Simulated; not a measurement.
Level of theory: DFT PBE, scalar-relativistic, plane waves, PAW, and for the lanthanide a 4f-in-core norm-conserving potential. All cells share a 690 eV cutoff and Γ-centred k meshes spaced about 0.3 Å⁻¹ or finer (0.25 for metals, 2π included). No spin polarisation.

A search for TmInO₂ relaxed 22 candidates briefly (structure types from databases with the species swapped and random cells on Wyckoff sites, of up to 8 atoms; 2 more gave no result) and refined the best few, then tested the leader with random kicks and phonons.

The zero of energy is the elements' standard structures at the same level (O₂ as a molecule); no fitted shifts are applied.

Question: What is the best cell found for TmInO₂?

Answer: A cell of the delafossite type. Space group R-3m (No. 166), trigonal, a = 3.376 Å, c = 20.294 Å. Tm is surrounded by 6 O at 2.24 Å; In has 2 O at 2.29 Å; O is surrounded by 3 Tm at 2.24 Å and 1 In at 2.29 Å. It came from a cell built on the sites of a database cell of CuAgO2 (C2/m), after a further fall when its atoms were moved at random. Its energy over the elements is −2.46 eV/atom, and it has no gap on the mesh. Its phonons show no imaginary mode at Γ, the only point computed. With its atoms moved at random it came back.

```xyz
4
Lattice="1.6881 0.9746 6.7645 -1.6881 0.9746 6.7645 0.0000 -1.9492 6.7645" Properties=species:S:1:pos:R:3 pbc="T T T"
Tm    0.0000    0.0000    0.0000
In    0.0000    0.0000   10.1468
O     0.0000    0.0000    7.8582
O     0.0000    0.0000   12.4353
```

It is the lowest that this search found, not a proven ground state; larger cells weren't tried, and a mixture of other phases may lie lower. The runs of the search kept here took about 170 CPU minutes on Arm Neoverse V1, a shared host. Some candidate types were left out of the draw beforehand, so a known form may be missing.

The lanthanide is trivalent by construction, without f bands, f moments or other valences. The reference runs of the other elements, and any phases without the lanthanide, used 420 eV, which shifts energies against them by under 10 meV/atom. The lanthanide's reference is the lowest of its hcp, dhcp and fcc cells.
